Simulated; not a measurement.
MoCl$_{5}$ in space group P-1 (No. 2; Pearson symbol aP12) at seven volumes, plane-wave PAW r²SCAN+D4, shape and atoms relaxed at each. One row is withheld.

| V (Å³/atom) | P (GPa) | gap on the k-mesh (eV) |
|---|---|---|
| 23.181 | 1.66 | 0.21 |
| 23.945 | 0.94 | 0.22 |
| 24.709 | 0.40 | 0.23 |
| 25.473 | 0.00 | 0.24 |
| 26.238 | -0.29 | 0.25 |
| 27.002 | ? | ? |
| 27.766 | -0.63 | 0.28 |

**Question.** Fit the shown pressures and predict the withheld one.

**Answer.** P = (3/2)B₀(x^(7/2) − x^(5/2))[1 + (3/4)(B′ − 4)(x − 1)] with x = (V₀/V)^(2/3). Least squares on the six rows gives V₀ = 25.472 Å³/atom, B₀ = 11.4 GPa, B′ = 9.73. At V = 27.002, x = 0.9619 and P = -0.49 GPa. The run itself gave -0.49 GPa.

**Question.** Do the same for the gap.

**Answer.** A parabola in y = ln(V/V₀) gives E_g = 0.24 + (0.4)y + (1)y² eV; at y = 0.0583 that is 0.27 eV. The run gave 0.27 eV.

The first step of the workflow began from a Materials Project structure, measured or hypothetical; the Crystallography Open Database files this formula in space group No. 2, but the cells were not matched. Its standing as an ambient phase is unchecked. The cell was relaxed with r²SCAN+D4 under the symmetry of its start; its stability against distortions is not shown here. The final state is ferromagnetic, chosen from 2 collinear starts compared on coarse meshes (ties went to the first, and starts can fall back to one state), not a proven ground state. Other orbital occupations within this spin state were not tried. No Hubbard U is applied. Scalar-relativistic: spin–orbit coupling is off unless named, which matters more the heavier the elements.

Potentials: the later of the program's two PAW sets.
